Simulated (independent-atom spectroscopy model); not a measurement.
Calculated: angle-resolved photoelectron peak ratio of a uniform film on a substrate, with effective attenuation lengths from TPP-2M inelastic mean free paths (nominal band gaps) corrected for elastic scattering by the single-scattering albedo, Dirac-Hartree-Slater cross sections, magic-angle geometry in the dipole approximation. Angles are from the surface normal. Film Hf (12.46 g/cm³) on Si (2.33 g/cm³), photon energy 1486.7 eV, peaks Hf 4d5/2 (film) and Si 2s (substrate).

Attenuation lengths: 1.88 nm for the film peak in the film, 1.95 nm for the substrate peak in the film and 2.75 nm in the substrate.

Question: The model is R = R∞·[1 − exp(−d/(L_f cos θ))]/exp(−d/(L_s cos θ)), with L_f and L_s the lengths of the film and substrate peaks in the film, and R∞ = 5.315 the ratio of the two bulk signals. How thick is the film?

```
emission angle (°)  film/substrate ratio
                 0                  1.68
                10                  1.71
                20                  1.80
                30                  1.98
                40                  2.29
                45                  2.51
                50                  2.82
                55                  3.24
```

Answer: d = 0.52 nm. At normal emission 1 − exp(−d/L_f) = 0.242 and exp(−d/L_s) = 0.766, which gives R ≈ 1.68.
